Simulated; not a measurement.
CaO (rock salt, space group No. 225) at seven volumes, plane-wave PAW PBEsol, scaled uniformly. One row is withheld.

```tsv
V (Å³/atom)	P (GPa)	gap on the k-mesh (eV)
12.323	13.39	3.47
12.730	?	?
13.136	3.76	3.53
13.542	-0.01	3.54
13.948	-3.20	3.56
14.355	-5.93	3.57
14.761	-8.25	3.57
```

Q: Fit the shown pressures and predict the withheld one.

A: P = (3/2)B₀(x^(7/2) − x^(5/2))[1 + (3/4)(B′ − 4)(x − 1)] with x = (V₀/V)^(2/3). Least squares on the six rows gives V₀ = 13.542 Å³/atom, B₀ = 115 GPa, B′ = 4.37. At V = 12.730, x = 1.0421 and these rounded parameters give P = 8.14 GPa. The run itself gave 8.18 GPa.

Q: Do the same for the gap.

A: A parabola in y = ln(V/V₀) gives E_g = 3.55 + (0.5)y + (-3)y² eV; at y = -0.0618 the fit with unrounded coefficients gives 3.50 eV. The run gave 3.50 eV.

Space group Fm-3m (rock salt). The cell was relaxed with PBEsol under the symmetry of its start.

Potentials: the later of the program's two PAW sets.
